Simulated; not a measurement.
LaCl3 (P6_3/m), relaxed with r²SCAN (plane waves, PAW): a = 7.548 Å, b = 7.548 Å, c = 4.379 Å, α = 90.00°, β = 90.00°, γ = 120.00°.

- gap (eV): 4.34
- ΔH_f (eV/atom): -2.71

**Question.** The same phase is relaxed and computed with PBE in the same code. What are the cell and these values now?

**Answer.** a = b = 7.6069 Å, c = 4.3778 Å, α = β = 90.00°, γ = 120.00°.

- gap (eV) = 3.68
- ΔH_f (eV/atom) = -2.42

Standing as an ambient phase not checked: LaCl3, P6_3/m (La on 2c, Cl on 6h). All cells were relaxed under the symmetry of their starts (and spin orders); stability against distortions was not tested throughout. Spin–orbit coupling is left out wherever it is not named.

Potentials: the later of the program's two PAW sets.

The program is a plane-wave DFT code.

Formation energies count from the lowest solids of the elements computed at the same level, not from gases.
